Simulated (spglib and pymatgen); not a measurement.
**PbI₂ in P6₃mc**

Space group P6₃mc (No. 186); a = 4.6317 Å, b = 4.6317 Å, c = 29.2188 Å, α = 90.00°, β = 90.00°, γ = 120.00°

| atom | site | symmetry | x | y | z |
|---|---|---|---|---|---|
| Pb | 2b | 3m. | 0.6667 | 0.3333 | 0.2498 |
| Pb | 2b | 3m. | 0.3333 | 0.6667 | 0.0002 |
| I | 2b | 3m. | 0.3333 | 0.6667 | 0.1862 |
| I | 2a | 3m. | 0.0000 | 0.0000 | 0.3135 |
| I | 2a | 3m. | 0.0000 | 0.0000 | 0.0639 |
| I | 2b | 3m. | 0.3333 | 0.6667 | 0.4364 |

**Question.** Do the factor-group analysis of the Γ-point phonons.

**Answer.** Point group 6mm, 12 atoms in the primitive cell, 36 modes. Γ = 6A1 + 6B1 + 6E1 + 6E2. Acoustic: A1 + E1. IR active: 5A1 + 5E1. Raman active: 5A1 + 5E1 + 6E2. Silent: 6B1. (Labels as in phonopy's character tables, standard setting.)

The structure is the DFT-relaxed one (GGA, GGA+U or r2SCAN) of Materials Project entry mp-567542. Worked out with spglib and pymatgen to 0.01 Å.
